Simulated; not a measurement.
A geometry of Cu away from equilibrium: step 20 of the relaxation of a generated cell, Cu placed in the AFLOW prototype A_hP4_194_f (as in C). Method: r2SCAN (plane waves to 500 eV, PAW, scalar-relativistic). Γ-centred k-mesh 12×12×6 on the run's cell (coarser than for final values), Fermi–Dirac smearing 0.05 eV.

```xyz
4
Lattice="2.5859 0.0000 0.0000 -1.2930 2.2395 0.0000 0.0000 0.0000 7.7913" Properties=species:S:1:pos:R:3:forces:R:3 pbc="T T T" free_energy=-26523.348 pressure_GPa=18.9
Cu     0.0000     1.4930     0.8805    0.0000    0.0000   -0.0616
Cu     1.2930     0.7465     4.7762    0.0000    0.0000   -0.0616
Cu     1.2930     0.7465     6.9107    0.0000    0.0000    0.0616
Cu     0.0000     1.4930     3.0151    0.0000    0.0000    0.0616
```

Positions in Å, forces in eV/Å, free energy of the cell in eV (comparable only within this code, potentials and settings). Largest force: 0.06 eV/Å, on Cu1, Cu2, Cu3, Cu4 (atoms numbered as listed); the geometry lies 0.24 eV/atom above the end of its relaxation.

No spin polarisation in the result.

The run could not lose the symmetry of its start, so the end can be a saddle point.

The end of the path is a generated cell of Cu: the first start was made by placing the elements on the sites of a structure type, and the end was not matched to a known phase here, so it may be hypothetical. Known forms of Cu include space group No. 225.
